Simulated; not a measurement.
The relaxed structure here is a generated cell of V: the first start was made by placing the elements on the sites of a structure type, and the end was not matched to a known phase here, so it may be hypothetical. Known forms of V include space group No. 229.

The end point of a relaxation of V. Method: r2SCAN (plane waves to 500 eV, PAW, scalar-relativistic).

```
CELL_PARAMETERS angstrom
      2.59923     0.00000     0.00000
     -1.29962     2.25100     0.00000
      0.00000     0.00000     4.67018
ATOMIC_POSITIONS crystal
  V  0.33333 0.66667 0.25000
  V  0.66667 0.33333 0.75000
```

Find the space group and the Wyckoff positions (tolerance 0.01 Å).

Space group P6₃/mmc (No. 194); a = 2.5992 Å, b = 2.5992 Å, c = 4.6702 Å, α = 90.00°, β = 90.00°, γ = 120.00°

```json
[
 {"atom": "V", "site": "2c", "symmetry": "-6m2", "x": "0.3333", "y": "0.6667", "z": "0.2500"}
]
```

This is the hcp (Mg type).

Give the shortest distances between elements (the closest pairs, up to four, under 3.6 Å).

V–V 2.60 Å.

The volume per atom is 13.66 Å³ and the band gap is no gap (metallic). The density of states at the Fermi level is about 1.6 states/eV/atom (0.05 eV Fermi–Dirac broadening, 20×20×10 k-mesh) and the magnetic moment comes out as zero (the starting moments vanished).

No spin polarisation in the result: the starting moments vanished.

The run could not lower the symmetry of its start; a shaken copy of this end point relaxes with r2SCAN to Im-3m (No. 229), 0.27 eV/atom lower.
